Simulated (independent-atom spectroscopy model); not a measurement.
**Photoelectron survey of RbCo₂S₂**

Material: RbCo₂S₂, density 4.568 g/cm³ (from a DFT-relaxed cell). Simulated survey. Each area is atoms × Dirac-Hartree-Slater cross section × dipole angular factor (unpolarised light) × TPP-2M mean free path, with flat transmission and tabulated elemental binding energies, so there are no chemical shifts. The TPP-2M gap parameter is set to 0, which shortens the paths if the solid is an insulator. Listed are full shells bound by more than 14 eV, with kinetic energy above 150 eV and area above 1 % of the strongest (a doublet is listed only if both partners pass the cuts on binding and kinetic energy, and then whole if its stronger partner passes 1 %); Auger lines and the 2s levels of N, O and F are left out, and shallow levels are bands in real solids.

Conditions: photon energy 1486.7 eV, 54.7° between source and analyser.

```tsv
binding energy (eV)	assignment	relative intensity
15.3	Rb 4p3/2	2.9
16.3	Rb 4p1/2	1.5
30.5	Rb 4s	1.8
58.9	Co 3p3/2	17.5
59.9	Co 3p1/2	9.1
101.0	Co 3s	11.1
112.0	Rb 3d5/2	16.8
113.0	Rb 3d3/2	11.5
162.5	S 2p3/2	14.4
163.6	S 2p1/2	7.4
230.9	S 2s	18.2
239.1	Rb 3p3/2	25.2
248.7	Rb 3p1/2	13.0
326.7	Rb 3s	10.6
778.1	Co 2p3/2	100.0
793.2	Co 2p1/2	51.0
925.1	Co 2s	33.9
```

Task: How do the shares of the listed intensity compare with the atomic fractions?

Result: Co: 64.4 % of the intensity, 40.0 % of the atoms; Rb: 24.1 % of the intensity, 20.0 % of the atoms; S: 11.5 % of the intensity, 40.0 % of the atoms. Subshell cross sections and mean free paths differ from peak to peak.
